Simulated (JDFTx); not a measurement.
An input for JDFTx (a modified build) (Na(0001), linear PCM (GLSSA13), water, 1 M KCl; bohr, hartree) and the course of its log:

```
lattice \
  6.9707654147 3.4853827073 0.0000000000 \
  0.0000000000 6.0368599482 0.0000000000 \
  0.0000000000 0.0000000000 47.9990435655
coords-type Lattice
ion Na 0.6666666668 0.6666666668 -0.1851138780 0
ion Na 0.0000000002 0.0000000002 -0.0617046260 0
ion Na 0.6666666668 0.6666666668 0.0617046260 0
ion Na 0.0000000002 0.0000000002 0.1851138780 0
ion-species pseudo/na_pbe_v1.5.upf
elec-cutoff 20 100
elec-ex-corr gga-PBE
coulomb-interaction Slab 001
coulomb-truncation-embed 0 0 0
kpoint-folding 6 6 1
elec-smearing Fermi 0.01
elec-n-bands 28
electronic-scf nIterations 100 energyDiffThreshold 1e-08
fluid LinearPCM
pcm-variant GLSSA13
fluid-solvent H2O
fluid-cation K+ 1
fluid-anion Cl- 1
fluid-minimize nIterations 400 knormThreshold 1e-11
wavefunction read vac.wfns
elec-initial-eigenvals vac.eigenvals
dump-name f0.$VAR
dump End State Ecomponents EigStats BandEigs Forces ElecDensity IonicPositions Fillings Kpoints Dtot FluidDebug BoundCharge FluidDensity
```

```
[one cycle in 5 is shown, and the last three; fluid-solver lines are left out]
	FillingsUpdate:  mu: -0.083311912  nElectrons: 36.000000
SCF: Cycle:  0   F: -190.691102259023125   dF: -1.062e-03   |Residual|: 3.200e-03   |deigs|: 1.038e-03
	FillingsUpdate:  mu: -0.062148174  nElectrons: 36.000000
SCF: Cycle:  5   F: -190.691511004359313   dF: +6.546e-04   |Residual|: 3.166e-03   |deigs|: 1.137e-02
	FillingsUpdate:  mu: -0.055260982  nElectrons: 36.000000
SCF: Cycle: 10   F: -190.685684486960440   dF: -3.486e-03   |Residual|: 8.726e-03   |deigs|: 3.538e-03
	FillingsUpdate:  mu: -0.077008154  nElectrons: 36.000000
SCF: Cycle: 15   F: -190.691382372675832   dF: +7.748e-04   |Residual|: 2.609e-03   |deigs|: 3.863e-03
	FillingsUpdate:  mu: -0.065227106  nElectrons: 36.000000
SCF: Cycle: 20   F: -190.692825243669745   dF: -1.410e-04   |Residual|: 1.692e-03   |deigs|: 3.835e-03
	FillingsUpdate:  mu: -0.064404718  nElectrons: 36.000000
SCF: Cycle: 25   F: -190.693692606289886   dF: -2.990e-03   |Residual|: 1.477e-03   |deigs|: 5.722e-03
	FillingsUpdate:  mu: -0.063081251  nElectrons: 36.000000
SCF: Cycle: 30   F: -190.692771793372941   dF: -8.219e-05   |Residual|: 1.504e-03   |deigs|: 2.057e-03
	FillingsUpdate:  mu: -0.063274762  nElectrons: 36.000000
SCF: Cycle: 35   F: -190.693164446109535   dF: -2.618e-05   |Residual|: 1.209e-03   |deigs|: 1.075e-03
	FillingsUpdate:  mu: -0.062740035  nElectrons: 36.000000
SCF: Cycle: 40   F: -190.693274831519489   dF: -1.478e-05   |Residual|: 1.566e-03   |deigs|: 9.272e-04
	FillingsUpdate:  mu: -0.062586193  nElectrons: 36.000000
SCF: Cycle: 45   F: -190.693199179225189   dF: -7.726e-05   |Residual|: 1.739e-03   |deigs|: 1.271e-03
	FillingsUpdate:  mu: -0.062274843  nElectrons: 36.000000
SCF: Cycle: 50   F: -190.693074036698903   dF: +8.980e-05   |Residual|: 1.674e-03   |deigs|: 2.348e-03
	FillingsUpdate:  mu: -0.060867171  nElectrons: 36.000000
SCF: Cycle: 55   F: -190.692370446055065   dF: -2.239e-03   |Residual|: 2.158e-03   |deigs|: 3.580e-03
	FillingsUpdate:  mu: -0.062656247  nElectrons: 36.000000
SCF: Cycle: 60   F: -190.693270658761321   dF: -4.073e-06   |Residual|: 1.836e-03   |deigs|: 5.784e-04
	FillingsUpdate:  mu: -0.061458994  nElectrons: 36.000000
SCF: Cycle: 65   F: -190.692067261768756   dF: +1.163e-03   |Residual|: 2.438e-03   |deigs|: 7.487e-03
	FillingsUpdate:  mu: -0.062219666  nElectrons: 36.000000
SCF: Cycle: 70   F: -190.693180387756001   dF: -2.664e-04   |Residual|: 1.982e-03   |deigs|: 1.182e-03
	FillingsUpdate:  mu: -0.062049629  nElectrons: 36.000000
SCF: Cycle: 75   F: -190.693140126989164   dF: -2.580e-05   |Residual|: 1.980e-03   |deigs|: 4.397e-04
	FillingsUpdate:  mu: -0.062244093  nElectrons: 36.000000
SCF: Cycle: 80   F: -190.693060888260618   dF: -6.782e-04   |Residual|: 1.631e-03   |deigs|: 4.316e-03
	FillingsUpdate:  mu: -0.063291511  nElectrons: 36.000000
SCF: Cycle: 85   F: -190.693300532217734   dF: -1.646e-04   |Residual|: 1.469e-03   |deigs|: 1.180e-03
	FillingsUpdate:  mu: -0.063089796  nElectrons: 36.000000
SCF: Cycle: 90   F: -190.692919345442306   dF: +1.790e-04   |Residual|: 1.284e-03   |deigs|: 3.305e-03
	FillingsUpdate:  mu: -0.062034379  nElectrons: 36.000000
SCF: Cycle: 95   F: -190.692362537531636   dF: +2.101e-04   |Residual|: 2.046e-03   |deigs|: 1.036e-03
	FillingsUpdate:  mu: -0.063268603  nElectrons: 36.000000
SCF: Cycle: 97   F: -190.693152998972465   dF: -8.773e-05   |Residual|: 1.466e-03   |deigs|: 7.691e-04
	FillingsUpdate:  mu: -0.062519439  nElectrons: 36.000000
SCF: Cycle: 98   F: -190.693174697238561   dF: -2.170e-05   |Residual|: 2.103e-03   |deigs|: 1.851e-03
	FillingsUpdate:  mu: -0.062939345  nElectrons: 36.000000
SCF: Cycle: 99   F: -190.693068018329825   dF: +1.067e-04   |Residual|: 1.553e-03   |deigs|: 2.177e-03
SCF: None of the convergence criteria satisfied after 100 iterations.
IonicMinimize: Iter:   0  F: -190.693068018329825  |grad|_K:  0.000e+00
IonicMinimize: Converged (|grad|_K<1.000000e-04).
```

This run gave no converged result. The electronic loop ended without meeting its threshold, so the last energy, levels and forces aren't results.
